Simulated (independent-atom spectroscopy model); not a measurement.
Simulated ion backscattering from a thin film (Rutherford cross sections with L'Ecuyer screening, mean atomic weights, no energy loss or resonances); ideal resolution, and atoms about as light as the ion give no peak. Conditions: 2 MeV ⁴He ions, scattering angle 150°.

**Question.** Which composition gives this spectrum?

```
energy (keV)  relative intensity
         770                14.8
        1037                74.0
        1252                32.1
        1550               100.0
```

In this model the signal per atom, relative to the largest, is 0.0738 for the peak at 770, 0.148 for the peak at 1037, 0.321 for the peak at 1252, 1.00 for the peak at 1550.

A. Na₁₀Ni₃S₂O
B. Na₁₀NiS₂O₂
C. Na₅NiSO₂
D. Na₁₀NiSO

**Answer.** C. Assignments: 770 O, 1037 Na, 1252 S, 1550 Ni. Intensity over signal per atom gives O 14.8/0.0738 ≈ 200, Na 74.0/0.148 ≈ 500, S 32.1/0.321 ≈ 100, Ni 100.0/1.00 ≈ 100, in the ratio 2 : 5 : 1 : 1.
